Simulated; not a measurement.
A starting guess for Sb$_{2}$Se$_{3}$:

```
CELL_PARAMETERS angstrom
      4.54004     0.00000     0.00000
     -2.27002     3.93179     0.00000
      0.00000     0.00000     7.07407
ATOMIC_POSITIONS crystal
  Sb 0.33333 0.66667 0.24670
  Sb 0.66667 0.33333 0.75330
  Se 0.00000 0.00000 0.00000
  Se 0.33333 0.66667 0.64700
  Se 0.66667 0.33333 0.35300
```

Task: What pressure and largest force component does r²SCAN in a plane-wave PAW code find here?

Result: 6.2 GPa and 0.90 eV/Å.

Task: Cell and atoms are relaxed under the start's symmetry. What changes?

Result: The volume grows by 13.4 % and the energy changes by -285 meV/atom; space group P-3m1. Structure at the end of this first relaxation, on a coarse k-mesh:
```
CELL_PARAMETERS angstrom
      4.03962     0.00000     0.00000
     -2.01981     3.49841     0.00000
      0.00000     0.00000    10.13168
ATOMIC_POSITIONS crystal
  Sb 0.33333 0.66667 0.18617
  Sb 0.66667 0.33333 0.81383
  Se 0.00000 0.00000 0.00000
  Se 0.33333 0.66667 0.66156
  Se 0.66667 0.33333 0.33844
```

A made-up cell: these elements were put on the sites of a structure type; neither database checked (COD, Materials Project) lists it. It is not the phase usual at ambient conditions (space group No. 62). The cell was relaxed with r²SCAN under the symmetry of its start; its stability against distortions is not shown here. Scalar-relativistic: spin–orbit coupling is off unless named, which matters more the heavier the elements.

Potentials: the earlier of the program's two PAW sets. The files were generated under PBE; for other functionals the program regenerates the frozen cores, and for LDA and PBEsol the local potential too.
